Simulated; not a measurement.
**Relaxing YIn**

Method: DFT PBEsol, scalar-relativistic, plane waves, PAW. Run with 420 eV cutoff, 12×12×10 k-mesh, Gaussian smearing of 0.10 eV, no spin polarisation.

What was changed: relaxed at 3 GPa.

Input:

```yaml
crystal:
  lattice:
    - [3.4361942109, 0.0, 0.0]
    - [0.0, 3.4361942109, 0.0]
    - [0.0, 0.0, 4.176744661]
  atoms:
    - { symbol: "Y", position: [0.0, 0.0, 0.0] }
    - { symbol: In, position: [0.5, 0.5, 0.5] }
basis:
  ecutwfc: 420
kpoints:
  mp_grid: { grid: [12, 12, 10] }
hamiltonian:
  xc: pbesol
scf:
  occupations: { method: gaussian, width: 0.1 }
output:
  forces: true
  stress: true
  eigenvalues: true
relax:
  adjacent_minimum: "off"
  f_tol: 0.008
  max_steps: 50
  cell: { stress_tol: 0.08, p_target: 3.0 }
```

F is the free energy. Steps run on the plane waves of an earlier cell, but the last one, and at times one on the way, on a freshly chosen basis, so a repeated geometry can differ a little in energy. The relaxation lowers the enthalpy F + PV at the target pressure, so F itself can rise.

Steps:

```tsv
step	F − F(1) (eV)	largest force component (eV/Å)	V (Å³/atom)	P (GPa)
1	0.0000	0.000	24.658	1.95
2	0.0211	0.000	24.065	3.83
3	0.0102	0.000	24.321	2.98
4	0.0103	0.000	24.321	2.98
```

Relaxed structure:

```
CELL_PARAMETERS angstrom
3.41824 0.00000 0.00000
0.00000 3.41824 0.00000
0.00000 0.00000 4.16303
ATOMIC_POSITIONS crystal
Y 0.00000 0.00000 0.00000
In 0.50000 0.50000 0.50000
```

Symmetry: P4/mmm, No. 123, tetragonal system. Conventional cell: a = 3.418 Å, b = 3.418 Å, c = 4.163 Å, α = 90.00°, β = 90.00°, γ = 90.00°. Y (site symmetry 4/mmm) is surrounded by 8 In at 3.19 Å and 4 Y at 3.42 Å. Around In (site symmetry 4/mmm) lie 8 Y at 3.19 Å and 4 In at 3.42 Å.

The run converged. The run took about 23 core-seconds.